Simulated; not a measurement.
Problem. Write an input for a single-point calculation of PaAg2 with PBE+U (U_eff = 3 eV on Pa 5f) (scalar-relativistic), a cutoff of 420 eV (density cutoff 4 times that), a Γ-centred 12×12×12 mesh and Gaussian smearing of 0.05 eV, without spin polarisation. Forces, stress and eigenvalues are wanted, and also Löwdin populations, the open shells' occupation matrices. The structure:
```
Pa Ag
1.0
    -1.8135937798    1.8135937798    5.2124974173
     1.8135937798   -1.8135937798    5.2124974173
     1.8135937798    1.8135937798   -5.2124974173
Pa Ag
1 2
Direct
  0.0000000000 0.0000000000 0.0000000000
  0.3138102343 0.3138102343 0.0000000000
  0.6861897657 0.6861897657 0.0000000000
```

Solution. 
```yaml
crystal:
  lattice:
    - [-1.8135937798, 1.8135937798, 5.2124974173]
    - [1.8135937798, -1.8135937798, 5.2124974173]
    - [1.8135937798, 1.8135937798, -5.2124974173]
  atoms:
    - { symbol: Pa, position: [0.0, 0.0, 0.0] }
    - { symbol: Ag, position: [0.3138102343, 0.3138102343, 0.0] }
    - { symbol: Ag, position: [0.6861897657, 0.6861897657, 0.0] }
basis:
  ecutwfc: 420
  ecutrho_ratio: 4
kpoints:
  mp_grid: { grid: [12, 12, 12] }
hamiltonian:
  xc: pbe
  hubbard: { sites: [{ species: Pa, l: f, u_eff: 3.0 }] }
scf:
  occupations: { method: gaussian, width: 0.05 }
output:
  forces: true
  stress: true
  eigenvalues: true
  populations: true
  hubbard: { sites: [{ species: Pa, l: f }] }
```

Run as written, it has 51 valence electrons, 1333 plane waves at Γ, 16 symmetry operations and 163 irreducible k-points; it took 32 SCF iterations in all. 

The start was a prototype's sites filled with these elements, not a measured cell.

Cost: the PBE+U single point behind this (3 atoms in its input) took 1.9 min of wall time on 2 threads (processor not recorded). The program was a development build.
